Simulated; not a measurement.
A starting guess for LiCl:

```yaml
crystal:
  lattice:
    - [0.00000, 2.76771, 2.76771]
    - [2.76771, 0.00000, 2.76771]
    - [2.76771, 2.76771, 0.00000]
  atoms:
    - { symbol: Li, position: [0.00000, 0.00000, 0.00000] }
    - { symbol: Cl, position: [0.25000, 0.25000, 0.25000] }
```

Question: What pressure does DFT-r²SCAN with PAW potentials find here?

Answer: -0.9 GPa.

Question: Cell and atoms are relaxed under the start's symmetry. What changes?

Answer: The volume shrinks by 3.8 % and the energy changes by -2 meV/atom; space group F-43m. Structure at the end of this first relaxation, on an 8×8×8 k-mesh:
```yaml
crystal:
  lattice:
    - [0.00000, 2.73247, 2.73247]
    - [2.73247, 0.00000, 2.73247]
    - [2.73247, 2.73247, 0.00000]
  atoms:
    - { symbol: Li, position: [0.00000, 0.00000, 0.00000] }
    - { symbol: Cl, position: [0.25000, 0.25000, 0.25000] }
```

The start of the workflow was typed in or built on a structure type; neither database checked (COD, Materials Project) lists it. It is not the phase usual at ambient conditions (space group No. 225). The r²SCAN relaxation kept the symmetry of its start; whether a distortion lowers the energy is not shown.

Potentials: the later of the program's two PAW sets.
